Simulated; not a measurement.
Polymorphs of AlPd, each relaxed with r²SCAN (plane waves, PAW):

A: CsCl type (Pm-3m)
a = b = c = 3.052 Å, α = β = γ = 90.00°

```tsv
atom	site	symmetry	x	y	z
Pd	1a	m-3m	0.0000	0.0000	0.0000
Al	1b	m-3m	0.5000	0.5000	0.5000
```

B: Cmcm
a = 2.7955 Å, b = 10.0384 Å, c = 4.2154 Å, α = β = γ = 90.00°

```json
[
 {"atom": "Al", "site": "4c", "symmetry": "m2m", "x": "0.0000", "y": "0.3448", "z": "0.2500"},
 {"atom": "Pd", "site": "4c", "symmetry": "m2m", "x": "0.0000", "y": "0.0895", "z": "0.2500"}
]
```

Question: Order them by energy per atom at 0 K (lowest first) at the level r²SCAN.

Answer: A (+0 meV/atom), B (+174 meV/atom)

Typed or built starts, not in the databases checked: B. Standing as an ambient phase not checked: A. All cells were relaxed under the symmetry of their starts (and spin orders); stability against distortions was not tested throughout. Rows with no word on spin ran without spin polarisation. Scalar-relativistic: spin–orbit coupling is off unless named, which matters more the heavier the elements.

Energies hold the estimated change up to a 700 eV cutoff; steps of a few meV lie near the error of the meshes.

Potentials: the earlier of the program's two PAW sets.
